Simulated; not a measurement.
A starting guess for Ba:

```xyz
1
Lattice="-2.5100 2.5100 2.5100 2.5100 -2.5100 2.5100 2.5100 2.5100 -2.5100" Properties=species:S:1:pos:R:3 pbc="T T T"
Ba     0.0000     0.0000     0.0000
```

### Question
What pressure does LDA in a plane-wave PAW code find here?

### Answer
-1.3 GPa.

### Question
Cell and atoms are relaxed under the start's symmetry. What changes?

### Answer
The volume shrinks by 15.2 % and the energy changes by -43 meV/atom; space group Im-3m. Structure at the end of this first relaxation, on a coarse k-mesh:
```xyz
1
Lattice="-2.3756 2.3756 2.3756 2.3756 -2.3756 2.3756 2.3756 2.3756 -2.3756" Properties=species:S:1:pos:R:3 pbc="T T T"
Ba     0.0000     0.0000     0.0000
```

Symmetry was held in the LDA relaxation. Spin–orbit coupling is left out wherever it is not named.

Potentials: the earlier of the program's two PAW sets. The files were generated under PBE; for other functionals the program regenerates the frozen cores, and for LDA and PBEsol the local potential too.
